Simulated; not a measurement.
Ti2GeC (space group P6_3/mmc): frozen-phonon scan

Starting cell, Ti2GeC (space group P6_3/mmc):

```xyz
8
Lattice="3.0297 0.0000 0.0000 -1.5148 2.6238 0.0000 0.0000 0.0000 12.7625" Properties=species:S:1:pos:R:3 pbc="T T T"
Ti     1.5148     0.8746     7.5229
Ti     0.0000     1.7492     5.2396
Ti     0.0000     1.7492     1.1416
Ti     1.5148     0.8746    11.6209
Ge     1.5148     0.8746     3.1906
Ge     0.0000     1.7492     9.5719
C      0.0000     0.0000     6.3813
C      0.0000     0.0000     0.0000
```

The atoms are displaced by Q × the pattern below (from a DFPT mode at Γ, largest move 1; Q in Å), at fixed cell. It is one choice among 2 degenerate patterns.

```tsv
atom	x	y	z
Ti1	0.000	-1.000	0.000
Ti2	0.000	-1.000	0.000
Ti3	0.000	1.000	0.000
Ti4	0.000	1.000	0.000
C7	0.000	-0.962	0.000
C8	0.000	0.962	0.000
```

Atoms not listed stay in place.

Level of theory: LDA (plane waves to 420 eV, PAW, scalar-relativistic). k mesh 18×18×4 (Γ-centred), Fermi-Dirac smearing 0.05 eV. Energies are smeared free energies. Stress and pressure are positive under compression. With partly filled bands, energies and forces of such displacements shift with the k mesh and the smearing. This structure of Ti2GeC comes from the Materials Project and wasn't matched to a measured cell, so whether it has been observed is unchecked. Ti2GeC is run without spin polarisation. Ti2GeC was relaxed with its symmetry unable to fall. The zero of ΔE is the undisplaced structure.

```tsv
Q (Å)	ΔE (meV/cell)	P (GPa)	−dE/dQ from forces (eV/Å)
-0.180	162	0.6	1.786
-0.150	113	0.4	1.496
-0.120	72	0.3	1.202
-0.090	41	0.2	0.904
-0.060	18	0.1	0.604
-0.030	5	0.0	0.303
0.000	0	0.0	0.000
0.030	5	0.0	-0.303
0.060	18	0.1	-0.604
0.090	41	0.2	-0.904
0.120	72	0.3	-1.202
0.150	113	0.4	-1.496
0.180	162	0.6	-1.786
```

Read from the data:

| Quantity | Result |
|---|---|
| Energy at Q = 0.180 Å | 162 meV/cell |
| Space group of the distorted cell | Cmc2_1 (No. 36), lowered from P6_3/mmc |
| Symmetry of the curve | even: the same for both signs |
| Shape of the curve | a single well with its minimum at or next to zero displacement |
| Harmonic wavenumber from the curvature (finite differences) | 113 cm⁻¹ |

The 13 points together took roughly 18 core-minutes.

(A displaced cell: forces are minus the slopes of the energy, force constants its curvatures, and phonons follow from these.)
